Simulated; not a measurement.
Ti2NOS:
```
CELL_PARAMETERS angstrom
      3.06687     0.00000     0.00000
     -1.53344     2.65599     0.00000
      0.00000     0.00000    36.00000
ATOMIC_POSITIONS crystal
  O  0.00000 0.00000 0.43206
  Ti 0.33333 0.66667 0.45677
  N  0.66667 0.33333 0.49113
  Ti 0.00000 0.00000 0.52477
  S  0.33333 0.66667 0.56794
```
Free-standing layer in the xy plane with vacuum along z and no interaction between images.

Relaxed with r²SCAN+D4. Special points in fractions of this cell's reciprocal vectors: Γ (0.000, 0.000, 0.000); M (0.500, 0.000, 0.000); K (0.333, 0.333, 0.000).

**Question.** List the band energies nearest the Fermi level at these points for DFT-r²SCAN+D4 with PAW potentials.

**Answer.** In eV from the Fermi level; about four levels below and three above (degenerate sets whole), none deeper than 8.9 eV; points with the same levels are listed once.

| k | below | above |
|---|---|---|
| Γ | -3.65 -3.65 -2.60 -0.32 -0.32 | 0.08 0.08 0.56 |
| M | -4.30 -2.77 -1.58 -0.73 | 1.08 1.48 1.65 |
| K | -4.62 -4.28 -3.84 -3.02 | 0.77 0.81 1.64 |

Space group P3m1 (Janus MXene-type). The layer was typed in or built on a layer type; whether it exists free-standing was not checked. The cell was relaxed with r²SCAN+D4 under the symmetry of its start; whether a distortion lowers the energy is not shown. The workflow began spin-polarised and lost its moments. The compound may be a true metal, but semilocal functionals without U, or a wrong spin order, can also close a gap.

Potentials: the later of the program's two PAW sets.
